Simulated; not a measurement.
hypothetical Co (simple cubic)

```xyz
1
Lattice="2.2937 0.0000 0.0000 0.0000 2.2937 0.0000 0.0000 0.0000 2.2937" Properties=species:S:1:pos:R:3 pbc="T T T"
Co     0.0000     0.0000     0.0000
```

Equation-of-state scan: isotropic scaling of the cell above, V₀ being its volume. Symmetry pins the atoms to their sites.

Calculation: PBEsol (plane waves to 420 eV, PAW, scalar-relativistic). k mesh 20×20×20 (Γ-centred), Fermi-Dirac smearing 0.05 eV. Energies are smeared free energies. Co was placed on the given prototype; in this space group it isn't among the measured cells at hand, so it is a hypothetical phase, unless it forms under other conditions; the measured ambient cells at hand have space group No. 194 or 225. Co was relaxed with its symmetry unable to fall. Relaxed Co ends ferromagnetic. Other magnetic orders were not checked, so this need not be the ground state. ΔE is measured from the relaxed starting cell.

```json
[
 {"V/V₀": "0.900", "ΔE (kJ/mol of atoms)": "…", "moment (μB/cell)": "1.53"},
 {"V/V₀": "0.917", "ΔE (kJ/mol of atoms)": "4.7", "moment (μB/cell)": "1.58"},
 {"V/V₀": "0.933", "ΔE (kJ/mol of atoms)": "2.9", "moment (μB/cell)": "1.61"},
 {"V/V₀": "0.950", "ΔE (kJ/mol of atoms)": "1.6", "moment (μB/cell)": "1.65"},
 {"V/V₀": "0.967", "ΔE (kJ/mol of atoms)": "0.7", "moment (μB/cell)": "1.68"},
 {"V/V₀": "0.983", "ΔE (kJ/mol of atoms)": "0.2", "moment (μB/cell)": "1.71"},
 {"V/V₀": "1.000", "ΔE (kJ/mol of atoms)": "0.0", "moment (μB/cell)": "1.75"},
 {"V/V₀": "1.017", "ΔE (kJ/mol of atoms)": "0.1", "moment (μB/cell)": "1.79"},
 {"V/V₀": "1.033", "ΔE (kJ/mol of atoms)": "0.6", "moment (μB/cell)": "1.83"},
 {"V/V₀": "1.050", "ΔE (kJ/mol of atoms)": "1.2", "moment (μB/cell)": "1.87"},
 {"V/V₀": "1.067", "ΔE (kJ/mol of atoms)": "2.1", "moment (μB/cell)": "1.89"},
 {"V/V₀": "1.083", "ΔE (kJ/mol of atoms)": "3.2", "moment (μB/cell)": "1.90"},
 {"V/V₀": "1.100", "ΔE (kJ/mol of atoms)": "4.5", "moment (μB/cell)": "1.91"}
]
```

**Question.** Some entries are withheld; supply them.

**Answer.** 
- 0.900, ΔE (kJ/mol of atoms): 7.0

(Under strain, the slope of the energy per volume gives the stress and its curvature an elastic modulus.)
